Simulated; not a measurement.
**A run on MoS2 with Se replacing S**

```yaml
crystal:
  lattice:
    - [9.507, 0.0, 0.0]
    - [-4.7535, 8.2333035138, 0.0]
    - [0.0, 0.0, 12.324]
  atoms:
    - { symbol: Mo, position: [0.1111111111, 0.2222222222, 0.25] }
    - { symbol: Mo, position: [0.1111111111, 0.5555555556, 0.25] }
    - { symbol: Mo, position: [0.1111111111, 0.8888888889, 0.25] }
    - { symbol: Mo, position: [0.4444444444, 0.2222222222, 0.25] }
    - { symbol: Mo, position: [0.4444444444, 0.5555555556, 0.25] }
    - { symbol: Mo, position: [0.4444444444, 0.8888888889, 0.25] }
    - { symbol: Mo, position: [0.7777777778, 0.2222222222, 0.25] }
    - { symbol: Mo, position: [0.7777777778, 0.5555555556, 0.25] }
    - { symbol: Mo, position: [0.7777777778, 0.8888888889, 0.25] }
    - { symbol: Mo, position: [0.2222222222, 0.1111111111, 0.75] }
    - { symbol: Mo, position: [0.2222222222, 0.4444444444, 0.75] }
    - { symbol: Mo, position: [0.2222222222, 0.7777777778, 0.75] }
    - { symbol: Mo, position: [0.5555555556, 0.1111111111, 0.75] }
    - { symbol: Mo, position: [0.5555555556, 0.4444444444, 0.75] }
    - { symbol: Mo, position: [0.5555555556, 0.7777777778, 0.75] }
    - { symbol: Mo, position: [0.8888888889, 0.1111111111, 0.75] }
    - { symbol: Mo, position: [0.8888888889, 0.4444444444, 0.75] }
    - { symbol: Mo, position: [0.8888888889, 0.7777777778, 0.75] }
    - { symbol: Se, position: [0.1111111111, 0.2222222222, 0.623] }
    - { symbol: S, position: [0.1111111111, 0.5555555556, 0.623] }
    - { symbol: S, position: [0.1111111111, 0.8888888889, 0.623] }
    - { symbol: S, position: [0.4444444444, 0.2222222222, 0.623] }
    - { symbol: S, position: [0.4444444444, 0.5555555556, 0.623] }
    - { symbol: S, position: [0.4444444444, 0.8888888889, 0.623] }
    - { symbol: S, position: [0.7777777778, 0.2222222222, 0.623] }
    - { symbol: S, position: [0.7777777778, 0.5555555556, 0.623] }
    - { symbol: S, position: [0.7777777778, 0.8888888889, 0.623] }
    - { symbol: S, position: [0.2222222222, 0.1111111111, 0.123] }
    - { symbol: S, position: [0.2222222222, 0.4444444444, 0.123] }
    - { symbol: S, position: [0.2222222222, 0.7777777778, 0.123] }
    - { symbol: S, position: [0.5555555556, 0.1111111111, 0.123] }
    - { symbol: S, position: [0.5555555556, 0.4444444444, 0.123] }
    - { symbol: S, position: [0.5555555556, 0.7777777778, 0.123] }
    - { symbol: S, position: [0.8888888889, 0.1111111111, 0.123] }
    - { symbol: S, position: [0.8888888889, 0.4444444444, 0.123] }
    - { symbol: S, position: [0.8888888889, 0.7777777778, 0.123] }
    - { symbol: S, position: [0.1111111111, 0.2222222222, 0.877] }
    - { symbol: S, position: [0.1111111111, 0.5555555556, 0.877] }
    - { symbol: S, position: [0.1111111111, 0.8888888889, 0.877] }
    - { symbol: S, position: [0.4444444444, 0.2222222222, 0.877] }
    - { symbol: S, position: [0.4444444444, 0.5555555556, 0.877] }
    - { symbol: S, position: [0.4444444444, 0.8888888889, 0.877] }
    - { symbol: S, position: [0.7777777778, 0.2222222222, 0.877] }
    - { symbol: S, position: [0.7777777778, 0.5555555556, 0.877] }
    - { symbol: S, position: [0.7777777778, 0.8888888889, 0.877] }
    - { symbol: S, position: [0.2222222222, 0.1111111111, 0.377] }
    - { symbol: S, position: [0.2222222222, 0.4444444444, 0.377] }
    - { symbol: S, position: [0.2222222222, 0.7777777778, 0.377] }
    - { symbol: S, position: [0.5555555556, 0.1111111111, 0.377] }
    - { symbol: S, position: [0.5555555556, 0.4444444444, 0.377] }
    - { symbol: S, position: [0.5555555556, 0.7777777778, 0.377] }
    - { symbol: S, position: [0.8888888889, 0.1111111111, 0.377] }
    - { symbol: S, position: [0.8888888889, 0.4444444444, 0.377] }
    - { symbol: S, position: [0.8888888889, 0.7777777778, 0.377] }
kpoints:
  mp_grid: { grid: [3, 3, 2] }
scf:
  occupations: { method: fermi_dirac, width: 0.01 }
hamiltonian:
  xc: pbe
  pseudopotentials: { kind: paw, source: jth }
output:
  forces: true
  stress: true
  populations: true
  efg:
    quadrupole_moments_barn: { Mo: -0.022, S: -0.0694 }
    contact_densities: true
```

```sh
dft run input.yaml --threads 4 --pin off --max-ram 8192MiB --backend cpu --events-out ev --progress --plain --runs-dir out
```

Question: What happens when this input is run?

Answer: It stops for lack of memory under the cap. The program says:

```
Error: memory limit exceeded: the `scf loop` phase needs 12.73 GiB against the run's memory maximum of 8.00 GiB; largest carriers: wavefunctions 4.31 GiB, eigensolver slots 2.94 GiB, ion tables 1.40 GiB, density mixer 1.11 GiB, iteration grids 0.63 GiB …
```

Against a sound input the change was `hamiltonian.pseudopotentials`: {kind: paw} → {kind: paw, source: jth}.

With the sound settings the run converges and gives V_zz (10²¹ V/m²) Mo1 -7.53 (η 0.00), Mo2 -7.53 (η 0.00), Mo6 -7.55 (η 0.00), Mo8 -7.55 (η 0.00), Mo10 -8.01 (η 0.03), Mo12 -7.53 (η 0.02), among others; a site carries the number of its first atom in the input. The defect repeats with the cell of 54 atoms, so it feels its images: sites between two images don't show the values beside a lone defect, and zeros or small values of η there can come from the images' arrangement. Mo and S carry a gradient in the pure host already, so the values there aren't the defect's effect alone. Without spin–orbit coupling (the program notes it for Mo) the gradients can shift by some per cent, and by up to a factor of two, as the program warns. The neighbours have not yet relaxed around the defect (largest force 2.9 eV/Å), so a real crystal will differ.
